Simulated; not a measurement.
TiPbO₃:
```xyz
5
Lattice="3.9196 0.0000 0.0000 0.0000 3.9196 0.0000 0.0000 0.0000 3.9196" Properties=species:S:1:pos:R:3 pbc="T T T"
Ti     1.9598     1.9598     1.9598
Pb     0.0000     0.0000     0.0000
O      1.9598     0.0000     1.9598
O      0.0000     1.9598     1.9598
O      1.9598     1.9598     0.0000
```

This is the PBEsol-relaxed structure.

### Question
All from plane-wave PAW PBEsol, unless another level is named. Estimate the Born charges (a third of the trace).

### Answer
Ti +7.22, Pb +3.90, O -3.70 e.

### Question
Give the electronic dielectric constant ε∞ (DFPT).

### Answer
8.59.

Space group Pm-3m (cubic perovskite). This is a known high-temperature phase of the composition, computed here at zero pressure and temperature. Symmetry was held in the PBEsol relaxation. At this level the phase is dynamically unstable (imaginary phonons). No spin polarisation was allowed. Spin–orbit coupling is left out wherever it is not named.

Potentials: the earlier of the program's two PAW sets. The files were generated under PBE; for other functionals the program regenerates the frozen cores, and for LDA and PBEsol the local potential too.
